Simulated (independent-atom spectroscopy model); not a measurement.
Simulated: angle-resolved photoelectron peak ratio of a uniform film on a substrate, with effective attenuation lengths from TPP-2M inelastic mean free paths (nominal band gaps) corrected for elastic scattering by the single-scattering albedo, Dirac-Hartree-Slater cross sections, magic-angle geometry in the dipole approximation. Angles are from the surface normal. Film MoSe₂ (6.4 g/cm³) on InP (4.81 g/cm³), photon energy 1253.6 eV, peaks Mo 3d5/2 (film) and In 3d5/2 (substrate).

Attenuation lengths: 1.61 nm for the film peak in the film, 1.32 nm for the substrate peak in the film and 1.61 nm in the substrate.

Q: The model is R = R∞·[1 − exp(−d/(L_f cos θ))]/exp(−d/(L_s cos θ)), with L_f and L_s the lengths of the film and substrate peaks in the film, and R∞ = 0.3344 the ratio of the two bulk signals. How thick is the film?

```tsv
emission angle (°)	film/substrate ratio
0	3.85
10	4.03
20	4.62
30	5.95
40	9.00
45	12.1
50	17.6
55	28.9
```

A: d = 3.4 nm. At normal emission 1 − exp(−d/L_f) = 0.879 and exp(−d/L_s) = 0.0764, which gives R ≈ 3.85.
